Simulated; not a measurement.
Al₃BC₃ in space group P6_3cm (No. 185; Pearson symbol hP42) at seven volumes, PBEsol in a plane-wave PAW code, shape and atoms relaxed at each. One row is withheld.

```csv
V (Å³/atom),P (GPa)
10.364,17.32
10.706,10.71
11.047,4.97
11.389,0.00
11.731,-4.31
12.072,?
12.414,-11.24
```

Q: Fit the shown pressures and predict the withheld one.

A: Third-order Birch–Murnaghan: P = (3/2)B₀(x^(7/2) − x^(5/2))[1 + (3/4)(B′ − 4)(x − 1)] with x = (V₀/V)^(2/3). Least squares on the six rows gives V₀ = 11.389 Å³/atom, B₀ = 153.7 GPa, B′ = 3.79. At V = 12.072, x = 0.9619 and P = -8.02 GPa. The run itself gave -8.02 GPa.

The first step of the workflow began from a Materials Project structure, measured or hypothetical; the Crystallography Open Database copy checked does not list it. Its standing as an ambient phase is unchecked. The cell was relaxed with PBEsol under the symmetry of its start; whether a distortion lowers the energy is not shown.

Potentials: the earlier of the program's two PAW sets. The files were generated under PBE; for other functionals the program regenerates the frozen cores, and for LDA and PBEsol the local potential too.
